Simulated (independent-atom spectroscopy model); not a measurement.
**Ion backscattering of FeTeAs**

Material: FeTeAs, density 7.996 g/cm³ (from a DFT-relaxed cell). Simulated ion backscattering from a thin film (Rutherford cross sections with L'Ecuyer screening, mean atomic weights, no energy loss or resonances); ideal resolution, and atoms about as light as the ion give no peak.

Input settings:

```yaml
task: "rbs"
elements: ["Fe", "Te", "As"]
counts: [1, 1, 1]
density: 7.996   # g/cm^3
ion: "H"
ion_energy: 0.3   # MeV
scattering_angle: 150   # deg
```

Conditions: 0.3 MeV ¹H ions, scattering angle 150°.

```tsv
energy (keV)	assignment	relative intensity	kinematic factor	cross section (b/sr)
280.5	Fe	25.5	0.9349	11.0
285.3	As	40.9	0.9511	17.7
291.3	Te	100.0	0.9710	43.3
```
